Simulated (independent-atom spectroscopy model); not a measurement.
## X-ray reflectivity of TaN / GaAs

Model calculation of the specular X-ray reflectivity by Parratt recursion with Névot-Croce roughness and Henke factors; no beam divergence or background; θ is the grazing angle of incidence, not 2θ. Photon energy 8047.8 eV; layers from the top.

```csv
layer,density (g/cm³),thickness (nm),roughness of its top (nm)
TaN,14.1,33,0.67
GaAs,5.32,substrate,0.79
```

(θ (°), log₁₀ R): (0.080, -0.01), (0.110, -0.02), (0.140, -0.02), (0.170, -0.03), (0.200, -0.03), (0.230, -0.04), (0.260, -0.04), (0.290, -0.05), (0.320, -0.06), (0.350, -0.07), (0.380, -0.09), (0.410, -0.11), (0.440, -0.16), (0.470, -0.28), (0.500, -0.61), (0.530, -0.87), (0.560, -1.11), (0.590, -1.12), (0.620, -1.65), (0.650, -1.46), (0.680, -1.52), (0.710, -2.06), (0.740, -1.91), (0.770, -1.79), (0.800, -2.17), (0.830, -2.50), (0.860, -2.15), (0.890, -2.20), (0.920, -2.71), (0.950, -2.75), (0.980, -2.45), (1.010, -2.58), (1.040, -3.10), (1.070, -3.05), (1.100, -2.77), (1.130, -2.90), (1.160, -3.41), (1.190, -3.38), (1.220, -3.09), (1.250, -3.19), (1.280, -3.66), (1.310, -3.74), (1.340, -3.42), (1.370, -3.46), (1.400, -3.86), (1.430, -4.10), (1.460, -3.76), (1.490, -3.74), (1.520, -4.06), (1.550, -4.43)

The reflectivity stays below one half from 0.5° on. Away from its ends the grid shows 8 minima deeper than 0.02 in log₁₀ R, and log₁₀ R is -4.4 at 1.55°.
